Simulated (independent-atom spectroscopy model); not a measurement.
Ion backscattering of NaNdS₂O₈

Material: NaNdS₂O₈, density 3.761 g/cm³ (from a DFT-relaxed cell). Simulated ion backscattering from a thin film (Rutherford cross sections with L'Ecuyer screening, mean atomic weights, no energy loss or resonances); ideal resolution, and atoms about as light as the ion give no peak.

Input settings:

```yaml
task: "rbs"
elements: ["Na", "Nd", "S", "O"]
counts: [1, 1, 2, 8]
density: 3.761   # g/cm^3
ion: "He"
ion_energy: 2.0   # MeV
scattering_angle: 165   # deg
```

Conditions: 2 MeV ⁴He ions, scattering angle 165°.

| energy (keV) | assignment | relative intensity | kinematic factor | cross section (b/sr) |
| --- | --- | --- | --- | --- |
| 732 | O | 12.7 | 0.3659 | 0.0757 |
| 1001 | Na | 3.2 | 0.5007 | 0.153 |
| 1221 | S | 14.0 | 0.6105 | 0.332 |
| 1793 | Nd | 100.0 | 0.8966 | 4.76 |
